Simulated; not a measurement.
**Fields on a plane of Cu3N (ReO3 type, space group Pm-3m)**

```yaml
crystal:
  lattice:
    - [3.78721, 0.00000, 0.00000]
    - [0.00000, 3.78721, 0.00000]
    - [0.00000, 0.00000, 3.78721]
  atoms:
    - { symbol: N, position: [0.00000, 0.00000, 0.00000] }
    - { symbol: Cu, position: [0.50000, 0.00000, 0.00000] }
    - { symbol: Cu, position: [0.00000, 0.00000, 0.50000] }
    - { symbol: Cu, position: [0.00000, 0.50000, 0.00000] }
```

The slice is a {210} plane (indices of the conventional cell) through the point (0.500, 0.000, 0.000) (fractional), spanned by u = [100] and v = [021] in vectors of this cell: u (3.79 Å) and v (8.47 Å, at 90° to u). It covers one period; positions are fractions (u, v).

Atoms on it: N at (0.50, 0.00); Cu at (0.00, 0.00); Cu at (0.50, 0.50). Other atoms lie within 1 Å of the plane.

Method: r2SCAN (plane waves to 500 eV, PAW, scalar-relativistic). k mesh 9×9×9. These are valence fields of a PAW run, semicore shells included where kept as valence: close to a nucleus they are smooth pseudo fields. Cu3N is run without spin polarisation. Cu3N was relaxed with its symmetry unable to fall.

```
|00001100115599995511001100|
|00000000001133331100000000|
|00000000000000000000000000|
|00000000000000000000000000|
|11000000000000000000000000|
|11110000000000000000000011|
|11111100000000000000001111|
|11110000000000000000000011|
|11000000000000000000000000|
|11000000000000000000000000|
|11110000000000000000000011|
|11110000000000000000000011|
|11111100000000000000001111|
|11111100000000000000001111|
|11111100000000000000001111|
|11110000000000000000000011|
|11110000000000000000000011|
|11000000000000000000000000|
|11000000000000000000000000|
|11110000000000000000000011|
|11111100000000000000001111|
|11110000000000000000000011|
|11000000000000000000000000|
|00000000000000000000000000|
|00000000000000000000000000|
|00000000001133331100000000|
|00001100115599995511001100|
|00002200117799997711002200|
```
Scale: ten equal steps from 0.004 (start of '0') to 0.236 (end of '9'), in the order '0123456789'. Values: density of the lowest conduction band (whole band as if filled, smooth part) in e/Å³. The map has 13 points along u (two characters each, u = 0 at the left) and 28 along v (v = 0 in the bottom row). 

```
|xxxxxx00xxxxxxxxxxxx00xxxx|
|xxxx002244xxxxxxxx442200xx|
|00003355554422224455553300|
|55666666552200002255666666|
|88888877440000000044778888|
|99998877440000000044778899|
|99999988552200002255889999|
|99999988775544445577889999|
|99999999887766667788999999|
|99999988776655556677889999|
|99998877551100001155778899|
|9999885500xxxxxxxx00558899|
|99887733xxxxxxxxxxxx337788|
|99887711xxxxxxxxxxxx117788|
|99887733xxxxxxxxxxxx337788|
|9999885500xxxxxxxx00558899|
|99998877551100001155778899|
|99999988776655556677889999|
|99999999887766667788999999|
|99999988775544445577889999|
|99999988552200002255889999|
|99998877440000000044778899|
|88888877440000000044778888|
|55666666552200002255666666|
|00003355554422224455553300|
|xxxx002244xxxxxxxx442200xx|
|xxxxxx00xxxxxxxxxxxx00xxxx|
|xxxxxx00xxxxxxxxxxxx00xxxx|
```
Scale: ten equal steps from 1.00 (start of '0') to 9.78 (end of '9'), in the order '0123456789'. Values: electrostatic potential energy of an electron, from the cell's mean, in eV. The map has 13 points along u (two characters each, u = 0 at the left) and 28 along v (v = 0 in the bottom row). Points within 0.8 Å of a nucleus are blanked (x), as the pseudised field means little there. Values under 1 eV are set to 1. The zero, the cell's mean, hangs on the PAW cores.

- Element round which the density of the highest valence band (whole band, smooth part) is largest on this plane: N
- Element round which the density of the lowest conduction band (whole band as if filled, smooth part) is largest on this plane: N
